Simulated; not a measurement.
ZrSiO4 in space group I4_1/amd (No. 141; Zr on 4a, Si on 4b, O on 16h) under volume change, plane-wave PAW PBEsol, shape and atoms relaxed at each volume.

```csv
V (Å³/atom),E − E(relaxed) (meV/atom),P (GPa),gap on the k-mesh (eV)
9.920,72.2,25.77,5.23
10.247,…,…,…
10.574,7.1,7.16,4.88
10.901,0.0,0.01,4.71
11.228,6.2,-5.93,4.55
11.555,…,…,…
11.882,49.5,-14.60,4.23
```

Q: Some entries are withheld; supply them.

A: 
- 10.247, E − E(relaxed) (meV/atom): 30.1
- 10.247, P (GPa): 15.68
- 10.247, gap on the k-mesh (eV): 5.06
- 11.555, E − E(relaxed) (meV/atom): 23.4
- 11.555, P (GPa): -10.77
- 11.555, gap on the k-mesh (eV): 4.39

Q: What does a third-order Birch–Murnaghan fit give for V₀, B₀ and B′?

A: V₀ = 10.90 Å³/atom, B₀ = 214 GPa, B′ = 5.2.

Q: How does the gap respond to pressure near equilibrium?

A: dE_g/d ln V ≈ -5.5 eV, so dE_g/dP = −(dE_g/d ln V)/B₀ ≈ 26 meV/GPa (for the gap sampled on this mesh).

Symmetry was held in the PBEsol relaxation. No spin polarisation was allowed. Scalar-relativistic: spin–orbit coupling is off unless named, which matters more the heavier the elements.

Potentials: the later of the program's two PAW sets.
